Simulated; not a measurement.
## What DFT gives for TaBe₂

```
Be Ta
1.0
     0.00000    2.64719    2.64719
     2.64719    0.00000    2.64719
     2.64719    2.64719    0.00000
Be Ta
2 1
Direct
  0.25000 0.25000 0.25000
  0.75000 0.75000 0.75000
  0.00000 0.00000 0.00000
```

Level: r2SCAN, no spin polarisation; 500 eV; 11×11×11 Γ-centred mesh; fermi-dirac occupations (width 0.1 eV); the program, fixed geometry.

- Electronic structure: It is a metal, with about 1.8 states/eV a cell as the mean within 0.25 eV of the Fermi level, mostly Ta d (64 %).
- Formation energy: 1.15 eV an atom against the elements' usual phases (free molecules for gases, crystals otherwise, with no correction for O₂ or N₂), so at this geometry it isn't bound against them. Relaxing would lower it.
- Stress: The pressure is 20.4 GPa (compression positive), so with the atoms held at these fractions the cell would first expand.
- Charges: Bader charges in e: Ta -1.94, Be +0.97. In the mean Be gives up most and Ta takes most, against the order of Pauling's electronegativities.

Origin: a known structure type with other elements, at an estimated volume, so it need not be a known compound. Caveats: atoms or cell far from equilibrium.

Timing: the run behind this (3 atoms in its input) took 36 s (wall time) on one thread (processor not recorded). The program was a development build.
